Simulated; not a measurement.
## O-17 NMR of the central transition in KBa₄Ti₅O₁₄F

Cell: a computed structure from the Materials Project (it need not be an observed phase), taken as it stands.

Space group P4/mmm (No. 123); a = 4.0089, c = 20.3308 Å.

| site | Wyckoff | site symmetry | x | y | z |
| --- | --- | --- | --- | --- | --- |
| K | 1b | 4/mmm | 0.0000 | 0.0000 | 0.5000 |
| Ba2 | 2g | 4mm | 0.0000 | 0.0000 | 0.6977 |
| Ba3 | 2g | 4mm | 0.0000 | 0.0000 | 0.8996 |
| Ti6 | 2h | 4mm | 0.5000 | 0.5000 | 0.8008 |
| Ti8 | 1c | 4/mmm | 0.5000 | 0.5000 | 0.0000 |
| Ti9 | 2h | 4mm | 0.5000 | 0.5000 | 0.6044 |
| O11 | 4i | 2mm. | 0.0000 | 0.5000 | 0.8002 |
| O12 | 2f | mmm. | 0.0000 | 0.5000 | 0.0000 |
| O14 | 4i | 2mm. | 0.0000 | 0.5000 | 0.3985 |
| O17 | 2h | 4mm | 0.5000 | 0.5000 | 0.7001 |
| O20 | 2h | 4mm | 0.5000 | 0.5000 | 0.1000 |
| F | 1d | 4/mmm | 0.5000 | 0.5000 | 0.5000 |

One atom of each set is listed.

Computed with an electronic-structure code: DFT, r2SCAN, plane waves and PAW, scalar-relativistic, 500 eV cutoff, Γ-centred 5×5×1 k-points, Fermi–Dirac smearing 0.02 eV.

O-17 has I = 5/2 and Q = -25.58 mb (Pyykkö 2018); at 16.4 T its Larmor frequency is ν₀ = 94.7 MHz. Only the quadrupole interaction is simulated: positions count from each site's isotropic chemical shift, and J coupling is left out, as are shift anisotropy and dipolar coupling, which fast spinning averages.

Question: Give C_Q, η, the quadrupolar product P_Q = |C_Q|(1 + η²/3)^½, the second-order isotropic shift and the breadth of the pattern (fast magic-angle spinning) for each O site.

Answer: 

| site | first shell | C_Q (MHz) | η | P_Q (MHz) | δ_QIS (ppm) | breadth (kHz) |
| --- | --- | --- | --- | --- | --- | --- |
| O11 | 2 Ti at 2.00 Å, angle 179°; also 4 Ba at 2.85–2.89 Å | -1.83 | 0.27 | 1.85 | -2.29 | 0.496 |
| O12 | 2 Ti at 2.00 Å, angle 180°; also 4 Ba at 2.86 Å | -1.81 | 0.21 | 1.82 | -2.22 | 0.476 |
| O14 | 2 Ti at 2.01 Å, angle 177°; also 2 Ba at 2.80 Å, 2 K at 2.88 Å | -1.92 | 0.78 | 2.11 | -2.98 | 0.641 |
| O17 | 2 Ti at 1.94–2.05 Å, angle 180°; also 4 Ba at 2.84 Å | -2.33 | 0.00 | 2.33 | -3.62 | 0.735 |
| O20 | 2 Ti at 2.02–2.03 Å, angle 180°; also 4 Ba at 2.83 Å | -2.21 | 0.00 | 2.21 | -3.26 | 0.661 |

δ_QIS = −(ν_Q²/30ν₀²)[I(I+1) − 3/4](1 + η²/3) × 10⁶ ppm with ν_Q = 3|C_Q|/[2I(2I−1)]; it falls as 1/B₀² in ppm, and the breadth as 1/B₀ in kHz.

An axis of threefold or higher order runs through O17 and O20, so V_zz lies along it and η is zero. At O11 and O12 V_zz points along the line of its two bonds (within 1°) in each case.

At this cell the r2SCAN pressure is -5 GPa, so with r2SCAN the cell would shrink if it were relaxed. The entry's cell may itself be off.

A run of the calculation behind this (25 atoms in its input) needed 56 s on one thread of Arm Neoverse V2. The command was `dft run input.yaml --threads 1 --pin off --max-ram 2560MiB --backend cpu --events-out ev --progress --plain --runs-dir out`. The host was shared, so the time is rough. The program was a development build.
